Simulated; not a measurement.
PbSe:
```cif
data_Pb4Se4
_chemical_formula_sum 'Se4 Pb4'
_space_group_name_H-M_alt 'F-43m'
_space_group_IT_number 216
_space_group_name_Hall 'F -4 2 3'
_cell_length_a 6.89993
_cell_length_b 6.89993
_cell_length_c 6.89993
_cell_angle_alpha 90.000
_cell_angle_beta 90.000
_cell_angle_gamma 90.000
loop_
_atom_site_label
_atom_site_type_symbol
_atom_site_symmetry_multiplicity
_atom_site_Wyckoff_symbol
_atom_site_fract_x
_atom_site_fract_y
_atom_site_fract_z
_atom_site_occupancy
Se1 Se 4 c 0.25000 0.25000 0.25000 1
Pb1 Pb 4 a 0.00000 0.00000 0.00000 1
```
(The calculation used a cell of 2 atoms; values per cell refer to that cell.)

This is the PBE-relaxed structure.

Problem. All from PBE (plane waves, PAW), unless another level is named. Estimate the Born charges (a third of the trace).

Solution. Se -2.23, Pb +2.23 e.

Problem. Give the Bader charges.

Solution. Se -0.86, Pb +0.86 e.

A made-up cell: these elements were put on the sites of a structure type; neither database checked (COD, Materials Project) lists it. It is not the phase usual at ambient conditions (space group No. 225). Symmetry was held in the PBE relaxation. At this level the phase is mechanically unstable. Spin–orbit coupling is left out wherever it is not named.

Potentials: the later of the program's two PAW sets.
